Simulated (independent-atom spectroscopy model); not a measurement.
# X-ray reflectivity of CeO₂ / SiO₂

Model calculation of the specular X-ray reflectivity by Parratt recursion with Névot-Croce roughness and Henke factors; no beam divergence or background; θ is the grazing angle of incidence, not 2θ. Photon energy 6930.3 eV; layers from the top.

| layer | density (g/cm³) | thickness (nm) | roughness of its top (nm) |
| --- | --- | --- | --- |
| CeO₂ | 6.35 | 2.73 | 0.21 |
| SiO₂ | 2.2 | substrate | 0.55 |

```csv
θ (°),log₁₀ R
0.1,-0.04
0.15,-0.07
0.2,-0.11
0.25,-0.25
0.3,-0.82
0.35,-1.05
0.4,-1.22
0.45,-1.37
0.5,-1.49
0.55,-1.61
0.6,-1.71
0.65,-1.82
0.7,-1.91
0.75,-2.01
0.8,-2.11
0.85,-2.20
0.9,-2.30
0.95,-2.39
1,-2.49
1.05,-2.59
1.1,-2.68
1.15,-2.78
1.2,-2.89
1.25,-2.99
1.3,-3.10
1.35,-3.21
1.4,-3.32
1.45,-3.44
1.5,-3.55
1.55,-3.67
1.6,-3.79
1.65,-3.90
1.7,-4.02
1.75,-4.12
1.8,-4.21
1.85,-4.29
1.9,-4.36
1.95,-4.40
2,-4.43
2.05,-4.45
```

The reflectivity stays below one half from 0.3° on. Away from its ends the grid shows no minima deeper than 0.02 in log₁₀ R, and log₁₀ R is -4.5 at 2.05°.
